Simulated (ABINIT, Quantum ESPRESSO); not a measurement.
This is a calculation of Ta2C for ABINIT 10.8.3 (patched build). 

Contents of run.abi:

```
pp_dirpath "./"
pseudos "Ta.upf, C.upf"

acell 3*1.0 Angstrom
rprim
     3.1059000000     0.0000000000     0.0000000000
    -1.5529500000     2.6897883016     0.0000000000
     0.0000000000     0.0000000000     4.9464000000
ntypat 2
znucl 73 6
natom 3
typat 1 1 2
xred
     0.6666666667     0.3333333333     0.7479900000
     0.3333333333     0.6666666667     0.2520100000
     0.0000000000     0.0000000000     0.0000000000

ecut 41.0

kptopt 1
ngkpt 10 10 6
nshiftk 1
shiftk 0.0 0.0 0.0

ixc -116133

nband 19
occopt 3
tsmear 0.00183747

nstep 100
tolvrs 1.0e-10

iomode 3
prtwf 0
prtden 0
prteig 0
prtebands 0
enunit 2
```

Potentials or basis: PseudoDojo NC SR PBEsol v0.4.1 standard.

Command:

```bash
$ abinit run.abi > log 2>&1
```

**Question.** Set up the same calculation for Quantum ESPRESSO 7.5. Potentials or basis there: GBRV 1.5 PBEsol, cutoff 762 eV.

**Answer.** As run (cutoffs and basis follow the program's own potentials, and thresholds, step limits or extra output files can differ):

Contents of pw.in:

```
&CONTROL
  calculation = 'scf'
  prefix = 'pwscf'
  outdir = './tmp'
  pseudo_dir = './pseudo'
  tprnfor = .true.
  tstress = .true.
  disk_io = 'low'
/
&SYSTEM
  ibrav = 0
  celldm(1) = 8
  nat = 3
  ntyp = 2
  ecutwfc = 56
  ecutrho = 448
  nbnd = 22
  occupations = 'smearing'
  smearing = 'fd'
  degauss = 0.00367493
/
&ELECTRONS
  conv_thr = 6d-10
  electron_maxstep = 120
  mixing_beta = 0.5
/
ATOMIC_SPECIES
Ta   180.9479 ta_pbesol_v1.uspp.F.UPF
C     12.0110 c_pbesol_v1.2.uspp.F.UPF
CELL_PARAMETERS alat
  0.7336625463094   0.0000000000000   0.0000000000000
 -0.3668312731547   0.6353704029058   0.0000000000000
  0.0000000000000   0.0000000000000   1.1684176628561
ATOMIC_POSITIONS crystal
Ta     0.6666666667    0.3333333333    0.7479900000
Ta     0.3333333333    0.6666666667    0.2520100000
C      0.0000000000    0.0000000000    0.0000000000
K_POINTS automatic
10 10 6 0 0 0
```

File pp_density.in:

```
&INPUTPP
  prefix = 'pwscf'
  outdir = './tmp'
  filplot = 'density.dat'
  plot_num = 0
/
&PLOT
  nfile = 1
  filepp(1) = 'density.dat'
  iflag = 3
  output_format = 6
  fileout = 'density.cube'
/
```

pp_potential.in

```
&INPUTPP
  prefix = 'pwscf'
  outdir = './tmp'
  filplot = 'potential.dat'
  plot_num = 11
/
&PLOT
  nfile = 1
  filepp(1) = 'potential.dat'
  iflag = 3
  output_format = 6
  fileout = 'potential.cube'
/
```

Potentials or basis: GBRV 1.5 PBEsol.

The run is started by

```sh
$ OMP_NUM_THREADS=1 mpirun -n 2 pw.x -nk 2 -in pw.in > pw.out
$ OMP_NUM_THREADS=1 mpirun -n 1 pp.x -in pp_density.in > pp_density.out
$ OMP_NUM_THREADS=1 mpirun -n 1 pp.x -in pp_potential.in > pp_potential.out
```

Both were run:

|  | ABINIT | Quantum ESPRESSO |
| --- | --- | --- |
| Pressure | -3.1 GPa | -3.1 GPa |

Pressure is positive in compression.

Wall times with 3 atoms in the input: PBEsol single point in Quantum ESPRESSO, 33 s on 2 MPI ranks of Arm Neoverse V1. The times give a sense of scale. The hosts were shared, so the times are rough.
